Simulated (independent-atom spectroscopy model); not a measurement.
Calculated: specular X-ray reflectivity by Parratt recursion with Névot-Croce roughness and Henke factors; no beam divergence or background; θ is the grazing angle of incidence, not 2θ. Photon energy 10000 eV (λ = 1.2398 Å).

Q: A film of Nb lies on Al₂O₃ (density 3.95 g/cm³, roughness 0.92 nm). What thickness, density and surface roughness give this curve?

(θ (°), log₁₀ R): (0.100, -0.01), (0.150, -0.02), (0.200, -0.03), (0.250, -0.08), (0.300, -0.21), (0.350, -0.59), (0.400, -1.43), (0.450, -1.91), (0.500, -1.70), (0.550, -1.81), (0.600, -2.17), (0.650, -2.67), (0.700, -2.76), (0.750, -2.63), (0.800, -2.67), (0.850, -2.88), (0.900, -3.18), (0.950, -3.36), (1.000, -3.34), (1.050, -3.33), (1.100, -3.42), (1.150, -3.59), (1.200, -3.77), (1.250, -3.85), (1.300, -3.87), (1.350, -3.92), (1.400, -4.01), (1.450, -4.13), (1.500, -4.23), (1.550, -4.30), (1.600, -4.35), (1.650, -4.42), (1.700, -4.50), (1.750, -4.59), (1.800, -4.67), (1.850, -4.73), (1.900, -4.80), (1.950, -4.87), (2.000, -4.94), (2.050, -5.01), (2.100, -5.08), (2.150, -5.15), (2.200, -5.22), (2.250, -5.28), (2.300, -5.35), (2.350, -5.42), (2.400, -5.49), (2.450, -5.56), (2.500, -5.63), (2.550, -5.69)

A: The curve was made with thickness 12 nm, density 8.13 g/cm³ and roughness 0.31 nm. In a fit the fringe spacing fixes the thickness, the fringe contrast, and the critical angle where the film's is the higher one, the density, and the decay at high angle the roughness. Three successive clear minima on this grid, from 0.45° to 0.95°, give λ/(2Δsin θ) ≈ 14 nm without a refraction correction.
